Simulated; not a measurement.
## Formation energy of KAcS2 in the NaFeO2-type structure

Method: PBE, scalar-relativistic; no spin polarisation; PAW, 600 eV, 6×6×6 k-mesh, Gaussian smearing of 0.05 eV; PAW files: the program's generated set soft_2.

The cell came from substitution into a structure type; whether the compound takes it is for experiment to say.

It takes space group R-3m (No. 166, trigonal). The conventional cell has a = 4.435 Å, b = 4.435 Å, c = 22.252 Å, α = 90.00°, β = 90.00°, γ = 120.00°. Around K (site symmetry -3m) lie 6 S at 3.33 Å. Around Ac (site symmetry -3m) lie 6 S at 3.01 Å. S (site symmetry 3m) has 3 Ac at 3.01 Å and 3 K at 3.33 Å as nearest neighbours. (Neighbours are counted to 15 % beyond the shortest distance.)

The elements were computed in their standard states with the same datasets, cutoff and functional (metals past bismuth relaxed, though not below 94.5 % of their measured volumes, the rest of the way estimated from pressure and bulk modulus). Total energies depend on the potentials used, so only differences within one code and one set of settings carry meaning.

Energy of the relaxed cell (4 atoms, smearing extrapolated to zero): -19384.122 eV. Elements, in eV/atom: K -1537.782, Ac -16034.583, S -902.060.

What is the formation energy?

[-19384.122 − (1 × -1537.782 + 1 × -16034.583 + 2 × -902.060)] / 4 = -1.91 eV/atom, or -184 kJ per mole of atoms.

The value is for 0 K, without zero-point energy. Uncorrected semilocal values for oxides, chalcogenides and halides often miss by tenths of an eV an atom. A negative value shows stability against the elements alone, not against other compounds or structures.

Bader charges against formal ones: K +0.80 (+1), Ac +1.99 (+3), S −1.40 (−2). The cations give up 70 % of the formal charge; Bader charges stay under formal ones because the anions' density reaches into the cations' basins.

Formal charges K⁺, Ac³⁺, S²⁻ balance and leave closed shells on every ion, so a band insulator is expected, and the gap is 2.89 eV.

Semilocal functionals underestimate band gaps, commonly by a third or more. These numbers lack spin–orbit coupling.

Wall-clock times with 4 atoms in the input, where recorded: PBE fixed-volume relaxation (7 runs), 25 to 33 s each; PBE single point, 47 s. They ran on 2 threads of AMD EPYC 7R43 (Zen 3). Launch command: `dft run input.yaml --threads 2 --pin off --max-ram 3072MiB --backend cpu --events-out ev --progress --plain --runs-dir out`. The times give a sense of scale, and aren't a controlled comparison. The hosts were shared, so the times are rough. The program was a development build.
